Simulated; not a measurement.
ZnCu$_{2}$SnS$_{4}$ in space group I-4 (No. 82; Pearson symbol tI16) at seven volumes, the unnamed program at the HSE06 level (PAW), shape and atoms relaxed at each. One row is withheld.

```json
[
 {"V (Å³/atom)": "18.394", "P (GPa)": "8.39", "gap on the k-mesh (eV)": "1.67"},
 {"V (Å³/atom)": "19.001", "P (GPa)": "5.09", "gap on the k-mesh (eV)": "1.58"},
 {"V (Å³/atom)": "19.607", "P (GPa)": "2.32", "gap on the k-mesh (eV)": "1.51"},
 {"V (Å³/atom)": "20.214", "P (GPa)": "0.01", "gap on the k-mesh (eV)": "1.44"},
 {"V (Å³/atom)": "20.820", "P (GPa)": "-1.94", "gap on the k-mesh (eV)": "1.37"},
 {"V (Å³/atom)": "21.427", "P (GPa)": "-3.55", "gap on the k-mesh (eV)": "1.31"},
 {"V (Å³/atom)": "22.033", "P (GPa)": "?", "gap on the k-mesh (eV)": "?"}
]
```

Fit the shown pressures and predict the withheld one.

Third-order Birch–Murnaghan: P = (3/2)B₀(x^(7/2) − x^(5/2))[1 + (3/4)(B′ − 4)(x − 1)] with x = (V₀/V)^(2/3). Least squares on the six rows gives V₀ = 20.216 Å³/atom, B₀ = 70.46 GPa, B′ = 4.90. At V = 22.033, x = 0.9442 and P = -4.91 GPa. The run itself gave -4.90 GPa.

Do the same for the gap.

A parabola in y = ln(V/V₀) gives E_g = 1.44 + (-2.3)y + (2)y² eV; at y = 0.0861 the fit, before its coefficients are rounded, gives 1.25 eV. The run gave 1.25 eV.

The HSE06 relaxation kept the symmetry of its start. No spin polarisation was allowed. Spin–orbit coupling is left out wherever it is not named.

Potentials: the later of the program's two PAW sets.
